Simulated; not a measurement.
In the unnamed program at the r²SCAN level (PAW), In$_{3}$Ru in the tetragonal phase (P4_2/mnm; In on 8j, In on 4c, Ru on 4f) relaxes to a = 7.024 Å, c = 7.300 Å. Its formation energy from the elements is -0.24 eV/atom, with no fitted shifts.

It is gapped at this level: 0.39 eV (indirect). The valence maximum lies on the A–Z line, 12 % of the way from A and the conduction minimum on the Γ–Z line, 78 % of the way from Γ (2 equivalent valleys).

The workflow started from a Materials Project entry (that database holds measured and hypothetical structures alike); the Crystallography Open Database copy checked does not list it. Whether it is the stable phase at ambient conditions was not checked. The cell was relaxed with r²SCAN under the symmetry of its start; its stability against distortions is not shown here. The run is not spin-polarised. The references are the lowest solids computed at this level, not always the standard phases. Scalar-relativistic: spin–orbit coupling is off unless named, which matters more the heavier the elements.

Potentials: the earlier of the program's two PAW sets. The files were generated under PBE; for other functionals the program regenerates the frozen cores, and for LDA and PBEsol the local potential too.
